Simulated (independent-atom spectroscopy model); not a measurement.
X-ray reflectivity of B₄C / Si

Model calculation of the specular X-ray reflectivity by Parratt recursion with Névot-Croce roughness and Henke factors; no beam divergence or background; θ is the grazing angle of incidence, not 2θ. Photon energy 8047.8 eV; layers from the top.

```
layer  density (g/cm³)  thickness (nm)  roughness of its top (nm)
  B₄C              2.5              19                       0.34
   Si             2.33       substrate                       0.86
```

(θ (°), log₁₀ R): (0.100, 0.00), (0.150, 0.00), (0.200, 0.00), (0.250, -0.85), (0.300, -1.43), (0.350, -1.77), (0.400, -2.07), (0.450, -2.35), (0.500, -2.54), (0.550, -2.71), (0.600, -2.89), (0.650, -3.06), (0.700, -3.21), (0.750, -3.32), (0.800, -3.44), (0.850, -3.57), (0.900, -3.69), (0.950, -3.79), (1.000, -3.88), (1.050, -3.98), (1.100, -4.09), (1.150, -4.18), (1.200, -4.25), (1.250, -4.34), (1.300, -4.43), (1.350, -4.51), (1.400, -4.58), (1.450, -4.65), (1.500, -4.73), (1.550, -4.81), (1.600, -4.88), (1.650, -4.95), (1.700, -5.02), (1.750, -5.09), (1.800, -5.16), (1.850, -5.22), (1.900, -5.28), (1.950, -5.35), (2.000, -5.42), (2.050, -5.48), (2.100, -5.54), (2.150, -5.60), (2.200, -5.67), (2.250, -5.73), (2.300, -5.79), (2.350, -5.85), (2.400, -5.91), (2.450, -5.97), (2.500, -6.03), (2.550, -6.09)

The reflectivity stays below one half from 0.25° on. Away from its ends the grid shows no minima deeper than 0.02 in log₁₀ R, and log₁₀ R is -6.1 at 2.55°.
